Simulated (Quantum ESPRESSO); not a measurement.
**Be3N2: field gradients at the nuclei**

```
CELL_PARAMETERS angstrom
      1.41981     0.81972     4.86622
     -1.41981     0.81973     4.86622
      0.00000    -1.63945     4.86622
ATOMIC_POSITIONS crystal
  Be 0.85900 0.85900 0.85900
  Be 0.31769 0.31769 0.31769
  Be 0.08881 0.08881 0.08881
  N  0.20416 0.20416 0.20416
  N  0.70844 0.70844 0.70844
```
Geometry: a computed entry of the Materials Project; it was not checked against measured cells. It is Be3N2 in R3m; whether this form has been observed was not checked. Stability against distortions was not tested.

Principal values are ordered |Vxx| ≤ |Vyy| ≤ |Vzz|, η = (Vxx − Vyy)/Vzz, and C_Q = eQVzz/h is given by its size. Cores are frozen. Against all-electron runs on small test molecules, this scheme's |Vzz| missed by under 1 % on N. Be had no test against all-electron runs.

Quadrupole moments taken as inputs (sizes, barn, from the tables of PySCF and pymatgen): ⁹Be 0.0529, ¹⁴N 0.0204.

**Question.** What do the calculations give at each independent site (field gradients by a PBE PAW density (pw.x of a modified build of Quantum ESPRESSO, JTH datasets) with the all-electron reconstruction of Petrilli and co-workers, 25 Ha, k-mesh 9×9×9 through Γ)?

**Answer.** 
```csv
site,site symmetry,Vzz (a.u.),η_Q,∣C_Q∣ (MHz)
Be1 (atom 1),3m,0.148,0.00,1.84 (⁹Be)
Be2 (atom 2),3m,-0.057,0.00,0.70 (⁹Be)
Be3 (atom 3),3m,-0.027,0.00,0.34 (⁹Be)
N1 (atom 4),3m,0.236,0.00,1.13 (¹⁴N)
N2 (atom 5),3m,-0.109,0.00,0.52 (¹⁴N)
```
